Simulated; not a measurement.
## Collinear states of VCo

The calculation used DFT HSE06, scalar-relativistic, plane waves, PAW.

```
CELL_PARAMETERS angstrom
2.89043 0.00000 0.00000
0.00000 2.89043 0.00000
0.00000 0.00000 2.89043
ATOMIC_POSITIONS crystal
V 0.00000 0.00000 0.00000
Co 0.50000 0.50000 0.50000
```

| Quantity | Value |
| --- | --- |
| plane-wave cutoff | 420 eV |
| Γ-centred k-mesh | 6×6×6 |
| occupation rule | Gaussian smearing, 0.05 eV |
| list of starting moments (μB, in atom order) | 2 3 |
| check for lower electronic states after the SCF | off |

All runs keep this geometry, which isn't relaxed for the lowest state (largest force there 0.000 eV/Å, pressure 3.8 GPa) and needn't be a stable compound; relaxing each order can shift differences of a few meV. Signs run over the atoms with starting moments. Site moments are spin moments in atom-centred spheres that scale with the neighbour distance. The states are those that the runs reached from these starts; a lower one can exist.

Task: Starts tried: ferromagnetic; ferrimagnetic in the cell, signs +-. Which state comes out lowest, and what are the moments?

Result: The lowest state is ferromagnetic, reached from the start “ferromagnetic” and the start “ferrimagnetic in the cell, signs +-”, with site moments (μB) V +0.36, Co +1.86.

| start | ends | energy above lowest (meV/atom) | site moments (μB) | gap on mesh (eV) | P (GPa) |
| --- | --- | --- | --- | --- | --- |
| ferromagnetic | ferromagnetic | 0.00 | V +0.36, Co +1.86 | metal | 3.8 |
| ferrimagnetic in the cell, signs +- | ferromagnetic | 0.00 | V -0.36, Co -1.86 | metal | 3.8 |

Cost: 2 runs of about 2.3 core-minutes in all, on AMD EPYC 9R45 (Zen 5) (shared hosts).